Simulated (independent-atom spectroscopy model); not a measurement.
Calculated for a thin film: kinematic factor at the mean atomic weight, Rutherford cross section in the laboratory frame with L'Ecuyer screening, area = atoms × cross section. Energy loss, isotope splitting and nuclear resonances are left out, resolution is ideal, and atoms about as light as the ion give no peak. Conditions: 3 MeV ⁷Li ions, scattering angle 150°.

Question: Which composition gives this spectrum?

```tsv
energy (keV)	relative intensity
1307	17.5
1667	10.5
2540	100.0
```

In this model the signal per atom, relative to the largest, is 0.0582 for the peak at 1307, 0.105 for the peak at 1667, 1.00 for the peak at 2540.

A. Gd₂Sc₃S₃
B. Gd₂Sc₂S
C. GdScS₃
D. Gd₃Sc₂S₇

Answer: C. Assignments: 1307 S, 1667 Sc, 2540 Gd. Intensity over signal per atom gives S 17.5/0.0582 ≈ 300, Sc 10.5/0.105 ≈ 100, Gd 100.0/1.00 ≈ 100, in the ratio 3 : 1 : 1.
